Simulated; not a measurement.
RaSi in the CrB-type structure

Level of theory: DFT, r²SCAN, scalar-relativistic, no spin polarisation; plane waves to 600 eV with PAW datasets, 8×8×8 k-mesh, Gaussian smearing of 0.05 eV. The datasets are the program's generated set soft_2.

```yaml
crystal:
  lattice:
    - [2.59841, -6.22219, 0.00000]
    - [2.59841, 6.22219, 0.00000]
    - [0.00000, 0.00000, 4.21303]
  atoms:
    - { symbol: Ra, position: [0.85919, 0.14081, 0.25000] }
    - { symbol: Ra, position: [0.14081, 0.85919, 0.75000] }
    - { symbol: Si, position: [0.55573, 0.44427, 0.25000] }
    - { symbol: Si, position: [0.44427, 0.55573, 0.75000] }
```

The cell came from substitution into a structure type; whether the compound takes it is for experiment to say.

The cell above was scaled in volume, and shape and atoms were relaxed at each volume within its symmetry. Energies are counted from the cell above.

Cell and atoms are those of this level's equilibrium.

| V (Å³/atom) | ΔE (meV/atom) | P from the stress (GPa) |
| --- | --- | --- |
| 32.695 | 5.44 | 1.32 |
| 33.377 | 1.35 | 0.62 |
| 34.058 | 0.00 | 0.01 |
| 34.739 | 1.20 | -0.57 |
| 35.420 | 4.69 | -1.07 |
| 36.442 | 13.45 | -1.67 |

**Question.** Do the energies and the pressures agree? Compare −ΔE/ΔV between neighbouring points (1 meV/Å³ = 0.1602 GPa) with the mean of their pressures.

**Answer.** 
```
interval (Å³/atom)  −ΔE/ΔV (GPa)  mean P (GPa)
    32.70 to 33.38           1.0           1.0
    33.38 to 34.06           0.3           0.3
    34.06 to 34.74          -0.3          -0.3
    34.74 to 35.42          -0.8          -0.8
    35.42 to 36.44          -1.4          -1.4
```
They differ by 0.01 GPa at most.

**Question.** What do the two routes give for V0, B0 and B0′?

**Answer.** A third-order Birch–Murnaghan fit of the energies: V0 = 34.06 Å³/atom, B0 = 29 GPa, B0′ = 4.9. A polynomial of P in ln V, with B = −dP/d ln V at P = 0: V0 = 34.06 Å³/atom, B0 = 30 GPa, B0′ = 4.1. B0′ isn't converged to its last digit.

B0·V0 = 29.5 GPa × 34.06 Å³ = 6.27 eV/atom sets the scale: near the minimum ΔE ≈ ½ B0 V0 x², with x = V/V0 − 1, and a pressure of 0.29 GPa squeezes the volume by about 1 %. At the ends of the curve: x = −4.0 % predicts 5.0 meV/atom and the run gives 5.4; x = +7.0 % predicts 15.4 meV/atom and the run gives 13.5. Compression costs more and expansion less than the parabola says, since the crystal stiffens as it shrinks; B0′ measures that.

Scalar-relativistic only: spin–orbit splittings of the heavy atoms' levels are missing. The run is a metal.

Wall times with 4 atoms in the input, where recorded: r2SCAN fixed-volume relaxation (5 runs), 2.8 to 5.7 min each; r2SCAN single point, 3.6 min. They ran on 4 threads (processor not recorded). The times give a sense of scale, and aren't a controlled comparison. The program was a development build.
